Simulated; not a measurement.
The relaxed structure here is a generated cell of Ti: the first start was made by placing the elements on the sites of a structure type, and the end was not matched to a known phase here, so it may be hypothetical. Known forms of Ti include space group No. 194.

The end point of a relaxation of Ti. Space group P6/mmm (No. 191). The numbers are results of PBE (plane waves to 420 eV, PAW, scalar-relativistic), not measurements.

```cif
data_Ti2
_chemical_formula_sum 'Ti2'
_space_group_name_H-M_alt 'P6/mmm'
_space_group_IT_number 191
_space_group_name_Hall '-P 6 2'
_cell_length_a 4.77184
_cell_length_b 4.77184
_cell_length_c 2.41305
_cell_angle_alpha 90.000
_cell_angle_beta 90.000
_cell_angle_gamma 120.000
loop_
_atom_site_label
_atom_site_type_symbol
_atom_site_symmetry_multiplicity
_atom_site_Wyckoff_symbol
_atom_site_fract_x
_atom_site_fract_y
_atom_site_fract_z
_atom_site_occupancy
Ti1 Ti 2 c 0.33333 0.66667 0.00000 1
```

```json
{
 "volume_per_atom": "23.79 Å³",
 "density": "3.34 g/cm³",
 "shortest_distances": "Ti–Ti 2.41 Å",
 "k-mesh": "11×11×19"
}
```

No spin polarisation in the result.

The run could not lose the symmetry of its start, so the end can be a saddle point.
